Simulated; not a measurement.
# CsCl-type AcTe

Computed with an electronic-structure code (plane waves, PAW, 600 eV cutoff): PBE, scalar-relativistic, no spin polarisation, 10×10×10 k-mesh, Gaussian smearing of 0.05 eV. The datasets are the program's generated set soft_2.

```
CELL_PARAMETERS angstrom
4.06768 0.00000 0.00000
0.00000 4.06768 0.00000
0.00000 0.00000 4.06768
ATOMIC_POSITIONS crystal
Ac 0.00000 0.00000 0.00000
Te 0.50000 0.50000 0.50000
```

This is a trial structure made by placing the elements on a prototype's sites, so it needn't be the stable form.

Cell and atoms are those of this level's equilibrium.

The cell has space group Pm-3m (read at 0.01 Å). In it the stress is 0.00, 0.00, 0.00, 0.00, 0.00, 0.00 GPa and the largest force component 0.000 eV/Å. Each change below starts from this cell, without further relaxation. Stress is in GPa, positive in compression, in the order xx, yy, zz, yz, xz, xy; energies are counted from the cell above and are free energies with the smearing's entropy, which match forces and stress in a metal.

Problem. What happens when atom 2 (Te) is moved by 0.08 Å along z?

Solution. The energy changes by 8.7 meV per cell, and the force on it along the shift is -0.218 eV/Å (−F/u = 2.73 eV/Å²). Stress: 0.12, 0.12, 0.05, 0.00, 0.00, 0.00.
| atom | Fx (eV/Å) | Fy | Fz |
| --- | --- | --- | --- |
| Ac1 | 0.000 | 0.000 | 0.218 |
| Te2 | 0.000 | 0.000 | -0.218 |
In a harmonic crystal the energy would rise by −½F·u = ½ × 2.73 × 0.08² eV = 8.7 meV, which matches.

Problem. What happens when atom 1 (Ac) is moved by 0.05 Å along y?

Solution. The energy changes by 3.4 meV per cell, and the force on it along the shift is -0.136 eV/Å (−F/u = 2.73 eV/Å²). Stress: 0.05, 0.02, 0.05, 0.00, 0.00, 0.00.
```tsv
atom	Fx (eV/Å)	Fy	Fz
Ac1	0.000	-0.136	0.000
Te2	0.000	0.137	0.000
```
In a harmonic crystal the energy would rise by −½F·u = ½ × 2.73 × 0.05² eV = 3.4 meV, which matches.

Problem. What stress follows from an engineering strain of 3 % in xy, atoms carried along?

Solution. 0.07, 0.07, 0.11, 0.00, 0.00, -0.71 GPa; the energy changes by 4.5 meV per cell.
The change of the stress over the strain gives a clamped-atom stiffness of about 24 GPa for this component.
In a harmonic crystal the energy would rise by V(½Cε² − σ₀ε), with σ₀ the stress of the unstrained cell, = 4.5 meV, which matches.

Problem. A single strain component, atoms carried along, gave the stress 0.37, 0.37, 0.87, 0.00, 0.00, 0.00. Which component, and about how large?

Solution. An engineering strain of -1 % in zz; the energy changes by 1.8 meV per cell.

Problem. All atoms and the cell are disturbed at random:
```
CELL_PARAMETERS angstrom
4.02790 -0.03026 -0.02296
-0.03026 4.03841 0.03408
-0.02296 0.03408 4.05644
ATOMIC_POSITIONS crystal
Ac 0.98082 0.00180 0.00126
Te 0.51918 0.49820 0.49874
```
Give the energy change, the stress and the forces.

Solution. 44.0 meV per cell; stress 1.51, 1.64, 1.42, -0.49, 0.23, 0.30 GPa.
| atom | Fx (eV/Å) | Fy | Fz |
| --- | --- | --- | --- |
| Ac1 | 0.463 | -0.005 | 0.000 |
| Te2 | -0.463 | 0.005 | 0.000 |

Problem. All atoms and the cell are disturbed at random:
```xyz
2
Lattice="4.0343 -0.0002 -0.0133 -0.0002 4.1031 -0.0105 -0.0133 -0.0105 4.0981" Properties=species:S:1:pos:R:3 pbc="T T T"
Ac   -0.0636    0.1152   -0.0412
Te    2.0740    1.9310    2.0783
```
Give the energy change, the stress and the forces.

Solution. 107.8 meV per cell; stress 1.36, 0.21, 0.70, -0.59, 0.56, -1.04 GPa.
```
atom  Fx (eV/Å)      Fy      Fz
 Ac1      0.403  -0.648   0.261
 Te2     -0.403   0.648  -0.261
```

For elements this heavy, spin–orbit coupling would shift levels and gaps; it isn't included here. The cell is a metal with an odd number of electrons, and spin polarisation wasn't tried.

Time and hardware: 7 timed runs behind this (PBE single point; inputs of 2 atoms) took 23 s to 2.5 min of wall time each (median 47 s), on 2 threads (processor not recorded). The program was a development build.
